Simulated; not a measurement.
Cu₂Te in space group P-3m1 (No. 164; Te on 1a, Cu on 2d) at seven volumes, plane-wave PAW PBE, shape and atoms relaxed at each. One row is withheld.

```json
[
 {"V (Å³/atom)": "16.509", "P (GPa)": "?"},
 {"V (Å³/atom)": "17.053", "P (GPa)": "5.37"},
 {"V (Å³/atom)": "17.598", "P (GPa)": "2.56"},
 {"V (Å³/atom)": "18.142", "P (GPa)": "0.12"},
 {"V (Å³/atom)": "18.686", "P (GPa)": "-1.91"},
 {"V (Å³/atom)": "19.231", "P (GPa)": "-3.62"},
 {"V (Å³/atom)": "19.775", "P (GPa)": "-5.01"}
]
```

Problem. Fit the shown pressures and predict the withheld one.

Solution. P = (3/2)B₀(x^(7/2) − x^(5/2))[1 + (3/4)(B′ − 4)(x − 1)] with x = (V₀/V)^(2/3). Least squares on the six rows gives V₀ = 18.173 Å³/atom, B₀ = 72.8 GPa, B′ = 4.77. At V = 16.509, x = 1.0661 and P = 8.80 GPa. The run itself gave 8.86 GPa.

The cell is a constructed one: a structure type filled with these elements; neither database checked (COD, Materials Project) lists it. Its standing as an ambient phase is unchecked. The cell keeps a stress of up to 0.2 GPa. The PBE relaxation kept the symmetry of its start; whether a distortion lowers the energy is not shown. No spin polarisation was allowed. No dispersion correction was used. Scalar-relativistic: spin–orbit coupling is off unless named, which matters more the heavier the elements.

Potentials: the later of the program's two PAW sets.
